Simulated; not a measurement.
# AcSb, relaxed from a CuPt-type start to space group Fm-3m (read at 0.02 Å)

The computed numbers are results of PBE, scalar-relativistic (no spin polarisation) in a plane-wave PAW code at 600 eV, Γ-centred 10×10×10 mesh, 0.05 eV Gaussian smearing; PAW files: the program's generated set soft_2.

```
CELL_PARAMETERS angstrom
2.39919 1.38517 3.92710
-2.39919 1.38517 3.92710
0.00000 -2.77034 3.92710
ATOMIC_POSITIONS crystal
Ac 0.50000 0.50000 0.50000
Sb 0.00000 0.00000 0.00000
```

The structure was built from a prototype; whether the compound forms in it isn't claimed.

```
Space group                                           : R-3m (No. 166)
Volume                                                : 39.15 Å³/atom
Band gap                                              : zero (semimetal)
Density of states at the Fermi level                  : about 0.05 states/(eV·atom) (so small a value isn't resolved on this mesh)
Bader charges                                         : Ac 1.66; Sb -1.66 e
f electrons (orthogonalised atomic orbitals)          : Ac 0.38
Formation energy from the elements (0 K, uncorrected) : -1.23 eV/atom
Bulk modulus (Birch–Murnaghan)                        : 48 GPa
Pressure derivative B0′                               : 4.0
```

Formal charges Ac³⁺, Sb³⁻ balance and leave closed shells on every ion, yet the run finds no gap: the anions' valence bands overlap the cations' empty bands by 0.2 eV on the mesh. Semilocal functionals make gaps too small, by up to about 1 eV in such compounds, so the real crystal may have a narrow gap or be a semimetal.

Bader charges against formal ones: Ac +1.66 (+3), Sb −1.66 (−3). The cations give up 55 % of the formal charge; Bader charges stay under formal ones because the anions' density reaches into the cations' basins, the more so the higher the formal charge and the softer the anion.

Spin–orbit coupling, which matters for such heavy elements, is left out.

Wall times with 2 atoms in the input, where recorded: PBE fixed-volume relaxation (7 runs), 26 to 37 s each; PBE single point, 67 s. They ran on 2 threads (processor not recorded). The times give a sense of scale, and aren't a controlled comparison. The program was a development build.
